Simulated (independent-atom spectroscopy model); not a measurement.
# Angle-resolved photoemission from 1.1 nm Sc on Si

Calculated: angle-resolved photoelectron peak ratio of a uniform film on a substrate, with effective attenuation lengths from TPP-2M inelastic mean free paths (nominal band gaps) corrected for elastic scattering by the single-scattering albedo, Dirac-Hartree-Slater cross sections, magic-angle geometry in the dipole approximation. Angles are from the surface normal. Film Sc (2.71 g/cm³) on Si (2.33 g/cm³), photon energy 1253.6 eV, peaks Sc 2p3/2 (film) and Si 2s (substrate).

Attenuation lengths: 2.00 nm for the film peak in the film, 2.50 nm for the substrate peak in the film and 2.33 nm in the substrate.

The ratio is R = R∞·[1 − exp(−d/(L_f cos θ))]/exp(−d/(L_s cos θ)), with L_f and L_s the first two lengths and R∞ = 3.014 the ratio of the bulk signals, which holds the third.

| emission angle (°) | film/substrate ratio |
| --- | --- |
| 0 | 1.98 |
| 10 | 2.01 |
| 20 | 2.13 |
| 30 | 2.35 |
| 40 | 2.74 |
| 45 | 3.03 |
| 50 | 3.44 |
| 55 | 4.00 |
